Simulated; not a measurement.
## Stability checks on a candidate for SrTl

The cell was relaxed from a distorted copy of a database structure.

These are results of DFT PBE, scalar-relativistic, plane waves, PAW, not measurements. Settings of the last relaxation (2-atom cell): 420 eV, 14×14×14 k points, Gaussian smearing of 0.10 eV, no spin polarisation.

```
Sr Tl
1.0
     4.11153    0.00000    0.00000
     0.00000    4.11153    0.00000
     0.00000    0.00000    4.11153
Sr Tl
1 1
Cartesian
  0.0000 0.0000 0.0000
  2.0558 2.0558 2.0558
```

Energies over the elements count from the elements' standard structures at the same level, with no fitted energy shifts.

Task: These tests were run: energy against the elements; phonons on a 2×2×2 q mesh; elastic tensor. What do they show?

Result:

| test | result |
| --- | --- |
| energy against the elements | −0.44 eV/atom |
| phonons on a 2×2×2 q mesh | no imaginary mode on the mesh |
| elastic tensor | least eigenvalue 22 GPa |

It fails none of these tests. Competing phases weren't compared here.

These runs have no spin–orbit coupling, which can matter for Tl. The run for the phonons used a 14×14×14 k mesh and Fermi–Dirac smearing of 0.15 eV. The run for the elastic tensor used a 14×14×14 k mesh and Fermi–Dirac smearing of 0.15 eV.

Wall time of the runs, where recorded: PBE single point (2 atoms), 0.69 s; PBE cell relaxation (3 runs, 2 atoms), 2.9 to 23 s each; PBE elastic-constant run (2 atoms), 2.8 min; PBE phonon run, 7.1 min. They ran on one thread of AMD EPYC 9R45 (Zen 5). The times give a sense of scale, and aren't a controlled comparison. The hosts were shared with other jobs. The program was a development build.
